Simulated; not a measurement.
Clean, relaxed (010) surface of TiGe₂, space group Fddd (No. 70) (top face towards +c; atoms held fixed, by place in the list: 1, 2, 3, 4, 5, 6):

```xyz
15
Lattice="4.9860 0.0000 0.0000 -2.4930 4.2550 0.0000 0.0000 0.0000 25.7371" Properties=species:S:1:pos:R:3 pbc="T T T"
Ti   -1.2465    2.1275    8.5000
Ge    1.2465    3.5583    8.5000
Ge    1.2465    0.6967    8.5000
Ti    2.4930    0.0000   10.6843
Ge    2.4930    2.8242   10.6843
Ge    0.0000    1.4308   10.6843
Ti    1.2465    2.1275   12.8897
Ge   -1.2355    3.5427   12.8927
Ge    3.7285    0.7123   12.8927
Ti    0.0000    0.0000   15.0517
Ge    0.0420    2.8492   15.1264
Ge    2.4510    1.4058   15.1264
Ti   -1.2465    2.1275   17.2246
Ge    1.3186    3.5509   17.4046
Ge    1.1744    0.7041   17.4046
```

Method: DFT PBE+D3(BJ), scalar-relativistic, plane waves, PAW. Plane waves to 420 eV, a k mesh through Γ of 7×7×1 on the computed 15-atom cell and Gaussian smearing (0.10 eV); no spin polarisation. The cell repeats along c with a dipole correction in the vacuum.

E_ads counts from the clean slab and the free adsorbate (spin-polarised where it has unpaired electrons); negative means bound. With the adsorbate the cell is lengthened along c to keep the vacuum.

(1) Al (atom) is put at the top (Ge) at (0.68, 0.83) site, one adsorbate per 21.2 Å². What structure does it relax to?

Each end is the local minimum or symmetric point that its start leads to.

An atom lies near a switch of its D3 coefficient C6 between reference coordination numbers, so the dispersion energy changes steeply there and can make or shift the minimum.

Results:

(1) E_ads = -3.13 eV. Contacts: Al–Ge 2.56 Å, Al–Ge 2.56 Å, Al–Ti 3.32 Å.

```xyz
16
Lattice="4.9860 0.0000 0.0000 -2.4930 4.2550 0.0000 0.0000 0.0000 27.7371" Properties=species:S:1:pos:R:3 pbc="T T T"
Ti   -1.2465    2.1275    8.5000
Ge    1.2465    3.5583    8.5000
Ge    1.2465    0.6967    8.5000
Ti    2.4930    0.0000   10.6843
Ge    2.4930    2.8242   10.6843
Ge    0.0000    1.4308   10.6843
Ti    1.2467    2.1272   12.8829
Ge   -1.2348    3.5524   12.8978
Ge    3.7283    0.7017   12.8978
Ti    0.0003   -0.0007   15.0629
Ge    0.0217    2.8398   15.1087
Ge    2.4715    1.4139   15.1085
Ti   -1.2459    2.1254   17.2370
Ge    1.2730    3.5480   17.3567
Ge    1.2213    0.7042   17.3562
Al   -0.0010    4.2524   19.4648
```

Wall-clock times, where recorded: PBE+D3(BJ) cell relaxation (6 atoms), 3.1 min on 2 threads of Intel Xeon Platinum 8259CL (Skylake/Cascade Lake); PBE+D3(BJ) single point, 4.4 min on 4 threads (processor not recorded); PBE+D3(BJ) relaxation (2 runs, 15 to 16 atoms), 14 to 47 min each on 2 threads of Intel Xeon Platinum 8259CL (Skylake/Cascade Lake). Launch command of the longest: `dft run input.yaml --threads 2 --pin off --max-ram 5120MiB --backend cpu --events-out ev --progress --plain --runs-dir out`. Each time covers all that its run computed. Some hosts were shared with other jobs. The program was a development build.
